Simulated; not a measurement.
A decomposition energy, worked out: MgCd2S3

Method: DFT PBE, scalar-relativistic, plane waves, PAW. All cells share a 420 eV cutoff and Γ-centred k meshes spaced at most about 0.3 Å⁻¹ (2π included). No spin polarisation.

Formation energies are uncorrected and refer to the elements' standard structures at the same level.

Temperature and zero-point effects are left out. No dispersion correction is applied, so the spacing and binding between layers, chains or molecules are poorly described (MgCd2S3 P-4m2). The reference form of S is held partly by dispersion forces, which this level lacks.

A trial structure of MgCd2S3 (reached from: Hf2GaSb3 type (P-4m2); relaxed: space group P-4m2 (No. 115), a = 3.683 Å, c = 11.226 Å) has a formation energy of -0.610 eV/atom. At its composition the lowest mixture among the elements and 16 reference phases computed alike (others may be missing) consists of these:

| phase | source | ΔE_f (eV/atom) |
| --- | --- | --- |
| CdS (P6_3mc) | COD | -0.660 |
| MgS (Fm-3m) | textbook type | -1.444 |

Task: Write the balanced decomposition and find its energy per atom, per formula unit and per mole of formula units.

Result: Balancing Mg, Cd and S gives MgCd2S3 → 2 CdS + MgS. The left side holds 6 atoms, and the products take 4/6 (CdS) and 2/6 (MgS) of them. The mixture therefore lies at 4/6 × (-0.660) + 2/6 × (-1.444) = -0.921 eV/atom. The reaction energy is -0.921 − (-0.610) = -0.311 eV/atom. Times 6 atoms that is -1.866 eV per MgCd2S3, and times 96.485 it is -180 kJ per mole of MgCd2S3. Decomposition is downhill, so the trial structure is unstable against this mixture.
